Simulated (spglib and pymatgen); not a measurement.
An unreduced description of a crystal follows.

```cif
data_F4Pb
_chemical_formula_sum 'F4 Pb1'
_space_group_name_H-M_alt 'P 1'
_space_group_IT_number 1
_cell_length_a 4.96847
_cell_length_b 4.96847
_cell_length_c 7.86604
_cell_angle_alpha 37.665
_cell_angle_beta 142.335
_cell_angle_gamma 128.801
loop_
_space_group_symop_operation_xyz
  'x, y, z'
loop_
_atom_site_label
_atom_site_type_symbol
_atom_site_fract_x
_atom_site_fract_y
_atom_site_fract_z
_atom_site_occupancy
F1 F 0.56880 0.84488 0.81414 1
F2 F 0.06880 0.34488 0.56229 1
F3 F 0.06880 0.34488 0.06229 1
F4 F 0.56880 0.84488 0.31044 1
Pb1 Pb 0.56880 0.84488 0.56229 1
```

Question: What is the symmetry of this crystal? Give space group, standard cell and sites.

Answer: Tetragonal, point group 4/mmm, Pearson symbol tI10; the primitive cell holds 5 atoms. Sites, in one of the equivalent choices of origin:

Space group I4/mmm (No. 139); a = 4.2935 Å, b = 4.2935 Å, c = 7.8660 Å, α = 90.00°, β = 90.00°, γ = 90.00°

```tsv
atom	site	symmetry	x	y	z
Pb	2a	4/mmm	0.0000	0.0000	0.0000
F	4e	4mm	0.0000	0.0000	0.2519
F	4c	mmm.	0.0000	0.5000	0.0000
```

Structure: Materials Project mp-341, relaxed with DFT. By spglib and pymatgen, symprec 0.01 Å.
